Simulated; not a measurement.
VN (rock salt)

```xyz
2
Lattice="0.0000 2.0524 2.0524 2.0524 0.0000 2.0524 2.0524 2.0524 0.0000" Properties=species:S:1:pos:R:3 pbc="T T T"
N      0.0000     0.0000     0.0000
V      2.0524     2.0524     2.0524
```

Equation-of-state scan: isotropic scaling of the cell above, V₀ being its volume. Symmetry pins the atoms to their sites.

Method: r2SCAN (plane waves to 500 eV, PAW, scalar-relativistic). k mesh 19×19×19 (Γ-centred), Fermi-Dirac smearing 0.05 eV. E stands for the smeared free energy. Compression counts positive. The magnetic moment jumps within the scan, so the points may not all belong to one state, and nothing is fitted. Relaxed VN ends ferromagnetic. The PAW data are the program's earlier set. VN was relaxed with its symmetry unable to fall. Other magnetic orders were not checked, so this need not be the ground state. ΔE is measured from the relaxed starting cell.

The scan covers V/V₀ from 0.900 to 1.100 in 13 points.

Problem. What is ΔE at V/V₀ = 0.900?

Solution. 105 meV/atom.

Problem. What pressure does the cell carry at V/V₀ = 0.900?

Solution. 43.1 GPa.

Problem. What is ΔE at V/V₀ = 1.100?

Solution. 38 meV/atom.

(A scan under strain: stresses follow from slopes of the energy per volume, elastic moduli from its curvatures.)
